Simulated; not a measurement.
SiC (4H polytype, space group No. 186) under volume change, DFT-r²SCAN with PAW potentials, shape and atoms relaxed at each volume.

| V (Å³/atom) | E − E(relaxed) (meV/atom) | P (GPa) | gap on the k-mesh (eV) |
|---|---|---|---|
| 9.404 | 69.3 | 25.76 | 2.63 |
| 9.714 | 29.2 | 15.89 | 2.62 |
| 10.024 | 6.9 | 7.36 | 2.61 |
| 10.334 | 0.0 | 0.00 | 2.60 |
| 10.644 | 6.3 | -6.36 | 2.58 |
| 10.954 | 24.0 | -11.85 | 2.56 |
| 11.264 | 51.7 | -16.58 | 2.54 |

Question: What does a third-order Birch–Murnaghan fit give for V₀, B₀ and B′?

Answer: V₀ = 10.33 Å³/atom, B₀ = 228 GPa, B′ = 3.9.

Question: How does the gap respond to pressure near equilibrium?

Answer: dE_g/d ln V ≈ -0.5 eV, so dE_g/dP = −(dE_g/d ln V)/B₀ ≈ 2.2 meV/GPa (for the gap sampled on this mesh).

Space group P6_3mc (4H polytype). The cell was relaxed with r²SCAN under the symmetry of its start; phonons on a q-mesh show no instability.

Potentials: the earlier of the program's two PAW sets. The files were generated under PBE; for other functionals the program regenerates the frozen cores, and for LDA and PBEsol the local potential too.
